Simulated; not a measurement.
According to r²SCAN in a plane-wave PAW code, ZrGeS in the tetragonal phase (P4/nmm; Zr on 2c, Ge on 2a, S on 2c) relaxes to a = 3.640 Å, c = 8.064 Å. Its formation energy from the elements is -1.31 eV/atom, with no fitted shifts.

Electronic character: metallic (no gap).

The workflow started from a Materials Project entry (that database holds measured and hypothetical structures alike); the Crystallography Open Database files this formula in space group No. 129, but the cells were not matched. Its standing as an ambient phase is unchecked. Symmetry was held in the r²SCAN relaxation; whether a distortion lowers the energy is not shown. The run is not spin-polarised. The references are the lowest solids computed at this level, not always the standard phases. Spin–orbit coupling is left out wherever it is not named.

Potentials: the later of the program's two PAW sets.
